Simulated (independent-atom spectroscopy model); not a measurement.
Simulated without chemical shifts from Dirac-Slater cross sections, dipole angular factors and TPP-2M paths; analyser transmission is flat. The TPP-2M gap parameter is set to 0, which shortens the paths if the solid is an insulator. Listed are full shells bound by more than 14 eV, with kinetic energy above 150 eV and area above 1 % of the strongest (a doublet is listed only if both partners pass the cuts on binding and kinetic energy, and then whole if its stronger partner passes 1 %); Auger lines and the 2s levels of N, O and F are left out, and shallow levels are bands in real solids. Conditions: photon energy 1486.7 eV, 54.7° between source and analyser; density 10.711 g/cm³.

Problem. Every element of the compound shows at least one peak. Which elements are present, and in what ratio?

```tsv
binding energy (eV)	relative intensity
50.9	15.6
55.7	8.1
87.1	7.4
188.0	2.3
335.2	100.0
340.5	68.8
532.3	72.0
559.9	35.3
671.6	24.1
```

In this model the signal per atom, relative to the largest, is 1.00 for the peak at 335.2, 0.0563 for the peak at 188.0.

Solution. B₂Pd₅. Assignments: 50.9 Pd 4p3/2, 55.7 Pd 4p1/2, 87.1 Pd 4s, 188.0 B 1s, 335.2 Pd 3d5/2, 340.5 Pd 3d3/2, 532.3 Pd 3p3/2, 559.9 Pd 3p1/2, 671.6 Pd 3s. Intensity over signal per atom gives Pd 100.0/1.00 ≈ 100, B 2.3/0.0563 ≈ 40, in the ratio 5 : 2.
